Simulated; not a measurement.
Each is relaxed and computed with DFT-LDA with PAW potentials. Which is the only one with a gap?
A) Mg2Si, P4/nmm (Mg on 2a, Mg on 2c, Si on 2c)
B) LaOF, P4/nmm (La on 2c, O on 2b, F on 2a)
C) LaH3, Fm-3m (La on 4a, H on 4b, H on 8c)
D) LaAs, rock salt

B, LaOF, P4/nmm (La on 2c, O on 2b, F on 2a). LaOF: gap 4.55 eV (indirect); Mg2Si: metal; LaAs: metal; LaH3: metal. Not the usual ambient phase: Mg2Si, P4/nmm (Mg on 2a, Mg on 2c, Si on 2c). Standing as an ambient phase not checked: LaOF, P4/nmm (La on 2c, O on 2b, F on 2a); LaAs, rock salt; LaH3, Fm-3m (La on 4a, H on 4b, H on 8c). All cells were relaxed under the symmetry of their starts (and spin orders); stability against distortions was not tested throughout. Spin–orbit coupling is left out wherever it is not named.

Potentials: the later of the program's two PAW sets.
